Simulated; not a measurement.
**VNF: course of a relaxation**

Method: DFT PBE+U, scalar-relativistic, plane waves, PAW. (420 eV cutoff, 14×14×10 k-mesh, Gaussian smearing of 0.10 eV, collinear spin, U_eff V 3.25 eV on d shells)

What was changed in TiOF: O → N, Ti → V on all its sites, cell and atoms relaxed.

With moments and this functional the run may sit in a state above the lowest one.

Command:

```bash
dft run input.yaml --threads 1 --pin off --max-ram 1331MiB --backend cpu --events-out ev --progress --plain --runs-dir out
```

Input:

```yaml
crystal:
  lattice:
    - [2.8317877258, 0.0, 0.0]
    - [0.0, 2.8317877258, 0.0]
    - [0.0, 0.0, 3.9858748228]
  atoms:
    - { symbol: V, position: [0.0, 0.0, 0.0], spin: 1.29 }
    - { symbol: "N", position: [0.5, 0.5, 0.0], spin: -0.52 }
    - { symbol: F, position: [0.0, 0.0, 0.5] }
basis:
  ecutwfc: 420
kpoints:
  mp_grid: { grid: [14, 14, 10] }
hamiltonian:
  xc: pbe
  hubbard: { sites: [{ species: V, l: d, u_eff: 3.25 }] }
scf:
  occupations: { method: gaussian, width: 0.1 }
output:
  forces: true
  stress: true
  eigenvalues: true
  populations: true
magnetization:
  spin_polarized: true
relax:
  adjacent_minimum: "off"
  f_tol: 0.01
  max_steps: 60
  cell: { stress_tol: 0.1 }
```

F is the free energy. Steps run on the plane waves of an earlier cell, but the last one, and at times one on the way, on a freshly chosen basis, so a repeated geometry can differ a little in energy.

Steps:

| step | F − F(1) (eV) | largest force component (eV/Å) | V (Å³/atom) | P (GPa) |
| --- | --- | --- | --- | --- |
| 1 | 0.0000 | 0.000 | 10.654 | 0.61 |
| 2 | 0.0001 | 0.000 | 10.676 | 0.29 |
| 3 | 0.0003 | 0.000 | 10.695 | 0.00 |
| 4 | -0.0002 | 0.000 | 10.695 | 0.03 |

Relaxed structure:

```cif
data_structure
_symmetry_space_group_name_H-M 'P 1'
_symmetry_Int_Tables_number 1
_cell_length_a 2.8356
_cell_length_b 2.8356
_cell_length_c 3.9902
_cell_angle_alpha 90.000
_cell_angle_beta 90.000
_cell_angle_gamma 90.000
_cell_volume 32.08
loop_
_atom_site_label
_atom_site_type_symbol
_atom_site_fract_x
_atom_site_fract_y
_atom_site_fract_z
_atom_site_occupancy
V1 V 0.00000 0.00000 0.00000 1
N1 N 0.50000 0.50000 0.00000 1
F1 F 0.00000 0.00000 0.50000 1
```

Symmetry: P4/mmm, No. 123, tetragonal system. The conventional cell has a = 2.836 Å, b = 2.836 Å, c = 3.990 Å, α = 90.00°, β = 90.00°, γ = 90.00°. Around V (site symmetry 4/mmm) lie 2 F at 2.00 Å and 4 N at 2.01 Å. N (site symmetry 4/mmm) has 4 V at 2.01 Å as nearest neighbours. F (site symmetry 4/mmm) is surrounded by 2 V at 2.00 Å.

The run converged. The run took of the order of 2.1 core-minutes.